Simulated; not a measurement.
Task: Volume from LDA minus that from PBE (% of the latter), each on its own relaxed cell (plane waves, PAW; no spin–orbit coupling, no Hubbard U), over 47 phases of the class «layered and molecular crystals»: what sign and size do you expect?

Result: Mean -20.0 %, median -19.7 %, mean absolute 20.0 %; eight in ten lie between -24.5 and -11.6 %, and 0 % are above zero.

Some cases that may be named, with their rank among the 47 from the lowest: SiSe2, Ibam (Se on 8j, Si on 4a) -29.6 % (rank 4); BN, P6_3/mmc (B on 2c, N on 2d) -24.2 % (rank 6); MoSe2, P6_3/mmc (Mo on 2c, Se on 4f) -19.5 % (rank 25); ZrSe2, CdI2 type -18.5 % (rank 30); PbO, P4/nmm (Pb on 2c, O on 2a) -17.4 % (rank 35); Te2Pt, P-3m1 (Te on 2d, Pt on 1a) -8.7 % (rank 47).

The phases are those computed here (of each formula those with measured values and the lowest at some level), not a balanced benchmark, and neither functional is the truth. Pairs that end in unlike spin orders or unlike minima (c/a over 6 % apart, 30 % for weakly bound crystals), magnets with 4f shells, solids of gases and phases set aside for tests are left out.

The class is one of weakly bound layers, chains or molecules, and several of the phases relaxed far from the usual cell with PBE.

Relaxed far from the usual cell of the phase: SiSe2, Ibam (Se on 8j, Si on 4a) with PBE; BN, P6_3/mmc (B on 2c, N on 2d) with PBE; MoSe2, P6_3/mmc (Mo on 2c, Se on 4f) with PBE; PbO, P4/nmm (Pb on 2c, O on 2a) with PBE. Weakly bound layers, chains or molecules computed without a dispersion correction, so cells and soft constants are ill determined: SiSe2, Ibam (Se on 8j, Si on 4a) with LDA; SiSe2, Ibam (Se on 8j, Si on 4a) with PBE; BN, P6_3/mmc (B on 2c, N on 2d) with LDA; BN, P6_3/mmc (B on 2c, N on 2d) with PBE; MoSe2, P6_3/mmc (Mo on 2c, Se on 4f) with LDA; MoSe2, P6_3/mmc (Mo on 2c, Se on 4f) with PBE; ZrSe2, CdI2 type with LDA; ZrSe2, CdI2 type with PBE; PbO, P4/nmm (Pb on 2c, O on 2a) with LDA; PbO, P4/nmm (Pb on 2c, O on 2a) with PBE; Te2Pt, P-3m1 (Te on 2d, Pt on 1a) with LDA; Te2Pt, P-3m1 (Te on 2d, Pt on 1a) with PBE. All cells were relaxed under the symmetry of their starts (and spin orders); stability against distortions was not tested throughout. Named crystals with no word on spin ran without spin polarisation. Scalar-relativistic: spin–orbit coupling is off unless named, which matters more the heavier the elements.

Potentials: the later of the program's two PAW sets.

The program is a plane-wave DFT code.
